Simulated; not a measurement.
Molecular dynamics on a 1×1×1 supercell (4 atoms) of ZnSnN2 (ordering on rocksalt), relaxed with r2SCAN. Forces come from PBEsol: a Nosé-Hoover thermostat at fixed volume, 1000 K, steps of 2 fs. Computed, non-magnetic; the trajectory is short and the cell small, so nothing here is a converged average. The structure comes from a prototype and may be hypothetical.

```yaml
crystal:
  lattice:
    - [1.5836871722, 0.9143422152, 5.1498174729]
    - [-1.5836871722, 0.9143422152, 5.1498174729]
    - [0.0, -1.8286844304, 5.1498174729]
  atoms:
    - { symbol: Zn, position: [1.0, 0.0, 0.0] }
    - { symbol: Sn, position: [0.5, 0.5, 0.5] }
    - { symbol: "N", position: [0.2464698153, 0.2464698153, 0.2464698153] }
    - { symbol: "N", position: [0.7535301847, 0.7535301847, 0.7535301847] }
kpoints:
  mp_grid: { grid: [6, 6, 6] }
hamiltonian:
  xc: pbesol
scf:
  occupations: { method: fermi_dirac, width: 0.086 }
md:
  ensemble: nvt_nose_hoover
  temperature: 1000
  timestep: 2.0
  n_steps: 30
  initial_velocities: maxwell_boltzmann
  seed: 1563
```

Command: `dft run input.yaml --threads 4 --pin off --max-ram 3686MiB --backend cpu --events-out ev --progress --plain --runs-dir out`. It took 70 s on 4 threads of Arm Neoverse V1, on a shared host, load about 1.0 per core; peak host memory 0.52 GiB.

Question: How do temperature and energy develop?

Answer: The temperature starts at 1000 K, is lowest at step 13 (294 K, 26 fs) and ends at 547 K. The thermostat hasn't had time to restore it. The atoms start on their lattice sites with kinetic energy alone, so much of it first passes into potential energy. 
```
step  t (fs)  T (K)  free energy F from step 0 (meV/atom)  kinetic energy (meV/atom)  largest force (eV/Å)
   0       0   1000                                   0.0                       96.9                  0.15
   1       2    993                                   0.7                       96.3                  0.22
   2       4    967                                   3.3                       93.7                  0.44
   3       6    921                                   7.7                       89.3                  0.66
   4       8    859                                  13.7                       83.3                  0.88
   5      10    783                                  21.1                       75.9                  1.10
   6      12    698                                  29.4                       67.7                  1.32
   7      14    609                                  38.2                       59.0                  1.51
   8      16    522                                  46.7                       50.6                  1.67
   9      18    444                                  54.3                       43.1                  1.78
  10      20    381                                  60.5                       36.9                  1.84
  11      22    335                                  65.1                       32.4                  1.84
  12      24    306                                  67.9                       29.7                  1.79
  13      26    294                                  69.2                       28.5                  1.70
  14      28    295                                  69.2                       28.6                  1.59
  15      30    306                                  68.2                       29.7                  1.48
  16      32    325                                  66.5                       31.5                  1.39
  17      34    349                                  64.4                       33.8                  1.34
  18      36    377                                  61.9                       36.6                  1.32
  19      38    409                                  59.0                       39.7                  1.33
  20      40    444                                  56.0                       43.0                  1.35
  21      42    480                                  52.8                       46.5                  1.38
  22      44    517                                  49.6                       50.1                  1.41
  23      46    552                                  46.7                       53.5                  1.42
  24      48    582                                  44.2                       56.4                  1.40
  25      50    605                                  42.5                       58.7                  1.37
  26      52    618                                  41.9                       59.9                  1.33
  27      54    619                                  42.4                       60.0                  1.28
  28      56    606                                  44.3                       58.8                  1.26
  29      58    581                                  47.4                       56.4                  1.29
  30      60    547                                  51.4                       53.0                  1.39
```

Positions (Å) and forces (eV/Å) at step 30:
```
Zn   1.506   1.099   5.111     0.047  -0.111  -0.200
Sn   0.053  -0.111   7.719     0.141   1.333   0.380
N   -0.161   0.167   3.919     0.071  -0.898   0.563
N    0.072  -0.083  11.760    -0.259  -0.324  -0.742
```
